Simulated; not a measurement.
Calculated with an electronic-structure code: GeBr2Cl6, settings compared

input.yaml:

```yaml
crystal:
  lattice:
    - [0.0, 4.888503, 4.888503]
    - [4.888503, 0.0, 4.888503]
    - [4.888503, 4.888503, 0.0]
  atoms:
    - { symbol: Br, position: [0.25, 0.25, 0.25] }
    - { symbol: Br, position: [0.75, 0.75, 0.75] }
    - { symbol: Ge, position: [0.0, 0.0, 0.0] }
    - { symbol: Cl, position: [0.77, 0.23, 0.23] }
    - { symbol: Cl, position: [0.23, 0.77, 0.23] }
    - { symbol: Cl, position: [0.23, 0.77, 0.77] }
    - { symbol: Cl, position: [0.77, 0.23, 0.77] }
    - { symbol: Cl, position: [0.23, 0.23, 0.77] }
    - { symbol: Cl, position: [0.77, 0.77, 0.23] }
  symmetry: { tolerance: 0.0003 }
kpoints:
  mp_grid: { grid: [3, 3, 3], shift: [0, 0, 0] }
magnetization:
  spin_polarized: false
scf:
  occupations: { method: fermi_dirac }
hamiltonian:
  pseudopotentials: { kind: paw }
  xc: r2scan
total_charge: 1
basis:
  ecutwfc: 500
output:
  forces: true
  stress: true
  eigenvalues: true
```

Run with:

```bash
dft run input.yaml --threads 1 --pin off --max-ram 2560MiB --backend cpu --events-out ev --progress --plain --runs-dir out
```

Origin of the cell: a known structure type with other elements, at an estimated volume, so it need not be a known compound.

The smearing width isn't typed, so it takes its default of 0.1 eV.

Output of this run (shortened):

```
Pseudopotentials: kind: paw
Pseudopotential: Br, paw, valence charge 7, recommended cutoff 500 eV (meta_gga), Br.paw
Pseudopotential: Ge, paw, valence charge 14, recommended cutoff 500 eV (meta_gga), Ge.paw
Pseudopotential: Cl, paw, valence charge 7, recommended cutoff 500 eV (meta_gga), Cl.paw
Functional definition: r2SCAN
  exchange = r2scan_x(k0 = k0, k1 = k1, a1 = a1)
  correlation = r2scan_c
Crystal: 9 atoms, lattice volume = 233.646 Å³
Basis set: ecut = 500 eV, 5961 PW (Γ), exchange–correlation on 216×216×216 points (64 copies of the dense FFT grid, shifted against one another)
Bands: 44, of which v1, the nominal top of the filled ones, is band 35 counted from 1 (34 counted from 0)
Symmetry: 48 space group operations
[… 11 lines left out …]
Initial density: superposition of atomic densities (neutral atoms scaled as one to the charged cell's electrons: chi_scale 0, normalization atom), corrected by the library's trained network
Functional: x = r2scan, c = r2scan; τ floored in thin density (d = 2e-4 eV/Å³)
SCF iter   1: F=—  HF=-16393.587714 eV  Δρ=2.64e-2  dr2=4.22e0  dr2_τ=1.22e-1  defer=3
SCF iter   2: F=—  HF=-16393.661878 eV  Δρ=2.35e-2  dr2=3.42e0  dr2_τ=3.59e-2  defer=9
SCF iter   3: F=—  HF=-16392.734465 eV  Δρ=1.06e-2  dr2=7.73e-1  dr2_τ=3.88e-3  defer=12
SCF iter   4: F=—  HF=-16392.645633 eV  Δρ=2.96e-3  dr2=4.80e-2  dr2_τ=1.22e-3  defer=12
SCF iter   5: F=—  HF=-16392.639508 eV  Δρ=4.32e-4  dr2=3.14e-4  dr2_τ=7.42e-5  defer=12
SCF iter   6: F=—  HF=-16392.639676 eV  Δρ=1.88e-4  dr2=7.62e-5  dr2_τ=5.63e-6  defer=12
SCF iter   7: F=—  HF=-16392.639647 eV  Δρ=8.51e-5  dr2=2.13e-5  dr2_τ=1.02e-6  defer=12
SCF iter   8: F=—  HF=-16392.639659 eV  Δρ=2.39e-5  dr2=1.91e-6  dr2_τ=1.51e-7  defer=12
SCF iter   9: F=-16392.639660 eV  HF=-16392.639660 eV  Δρ=3.41e-6  dr2=2.55e-8  dr2_τ=2.15e-9
SCF 1 converged in 9 iterations: F = -16392.639660 eV  dr2 = 2.55e-8
SCF converged after 9 iterations
Free energy (F): -16392.639660 eV
Harris-Foulkes:  -16392.639660 eV  (|F-HF|=2.75e-8)
Internal energy: -16392.170977 eV  (E = F + TS)
E sigma→0 (E₀):  -16392.405318 eV
Entropy (-TS):   -0.468683 eV (-52.076 meV/atom)
Fermi energy:    1.466385 eV
--- Per-component energies (eV) ---
  E_band       = -461.362633
  E_kinetic    = 1315.144103
  E_local      = -5509.298849  (includes V_loc(G=0)·N_el)
  E_nonlocal   = 732.248232
  E_hartree    = 2170.653102
  E_xc         = -1170.062416
  E_vxc        = -1071.040005  (∫ρ·V_xc dr)
  E_paw        = -10577.701231  (= ΣΔE_a)
  E_vpaw       = -326.445212  (= ΣTr[D̂ρ^β])
  E_aug_tail   = 0.000235  (compensation charges beyond the density's cutoff)
  E_vtau       = 56.716423  (kinetic-family band-sum trace: ∫τ·v_τ [+ j·A + Jᵃ·Aᵃ] dr)
  E_ewald      = -3350.933559
  E_core_change = -2.220594  (= ΣΔE_core)
  E_smearing   = -0.468683  (= −TS)
  E_deformation_potential = 9.382627  (in the stress; not in F)
  Σ components = -16392.639660   (vs F -16392.639660, Δ=0.00e0)
--- Forces (eV/Å), atoms counted from 1 ---
[… 4 lines left out …]
  atom   5  Cl     0.000000     0.670592     0.000000
  atom   6  Cl    -0.670592     0.000000    -0.000000
  atom   7  Cl    -0.000000    -0.670592    -0.000000
  atom   8  Cl    -0.000000     0.000000     0.670592
  atom   9  Cl    -0.000000    -0.000000    -0.670592
  max |Σ_I F_I| component: 1.11e-16 eV/Å
--- Stress (GPa, compression-positive) ---
       -0.400285      -0.000000      -0.000000
       -0.000000      -0.400285       0.000000
        0.000000      -0.000000      -0.400285
  P = ⅓ Tr σ = -0.4003 GPa (-4.003 kbar)
```

The same input was run again with these changes:

1. `scf.n_extra_bands` default → 16
2. `crystal.symmetry` { tolerance: 0.0003 } → { detect: false }
3. `hamiltonian.xc` r2scan → pbe; `kpoints.mp_grid.shift` [0, 0, 0] → [0.5, 0.5, 0.5]; `kpoints.mp_grid.grid` [3, 3, 3] → [4, 4, 4]
4. `scf.max_iter` default → 1

| run | end | SCF iterations | P (GPa) | max force component (eV/Å) | moment (μB) | ΔE(σ→0) (meV/atom) |
| --- | --- | --- | --- | --- | --- | --- |
| base | converged | 9 | – | 0.671 | – | 0 |
| 1 | converged | 9 | – | 0.671 | – | 0.00 |
| 2 | converged | 9 | – | 0.671 | – | 0.00 |
| 3 | converged | 9 | – | 0.834 | – | – |
| 4 | SCF not converged | 1 | – | – | – | – |

Energies are compared only where functional, datasets, charge and starting cell are the same.

Caveats of the base run: charged cell with a uniform background, whose pressure depends on convention; no moments, though an odd count or open d shells may carry them; the k mesh is coarse if the cell is a metal.

Run 3: the k mesh keeps only part of the crystal's symmetry.

The base run ran for 9.4 s on 1 thread of Intel(R) Xeon(R) Platinum 8488C (Sapphire Rapids), on a shared host, peak memory 1.2 GiB, from the program's own first density.
